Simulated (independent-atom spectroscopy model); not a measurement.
X-ray reflectivity of ZrN / Si

Calculated: specular X-ray reflectivity by Parratt recursion with Névot-Croce roughness and Henke factors; no beam divergence or background; θ is the grazing angle of incidence, not 2θ. Photon energy 8047.8 eV; layers from the top.

```tsv
layer	density (g/cm³)	thickness (nm)	roughness of its top (nm)
ZrN	6.77	30.2	0.64
Si	2.33	substrate	0.9
```

(θ (°), log₁₀ R): (0.080, -0.01), (0.110, -0.01), (0.140, -0.02), (0.170, -0.02), (0.200, -0.03), (0.230, -0.04), (0.260, -0.05), (0.290, -0.06), (0.320, -0.09), (0.350, -0.18), (0.380, -0.86), (0.410, -0.76), (0.440, -1.17), (0.470, -1.72), (0.500, -1.30), (0.530, -1.53), (0.560, -2.33), (0.590, -1.99), (0.620, -1.80), (0.650, -2.09), (0.680, -2.81), (0.710, -2.47), (0.740, -2.24), (0.770, -2.42), (0.800, -3.02), (0.830, -3.04), (0.860, -2.68), (0.890, -2.71), (0.920, -3.11), (0.950, -3.56), (0.980, -3.18), (1.010, -3.03), (1.040, -3.22), (1.070, -3.71), (1.100, -3.74), (1.130, -3.44), (1.160, -3.43), (1.190, -3.73), (1.220, -4.14), (1.250, -3.94), (1.280, -3.76), (1.310, -3.85), (1.340, -4.20), (1.370, -4.42), (1.400, -4.19), (1.430, -4.11), (1.460, -4.27), (1.490, -4.61), (1.520, -4.67), (1.550, -4.49)

The reflectivity stays below one half from 0.38° on. Away from its ends the grid shows 10 minima deeper than 0.02 in log₁₀ R, and log₁₀ R is -4.5 at 1.55°.
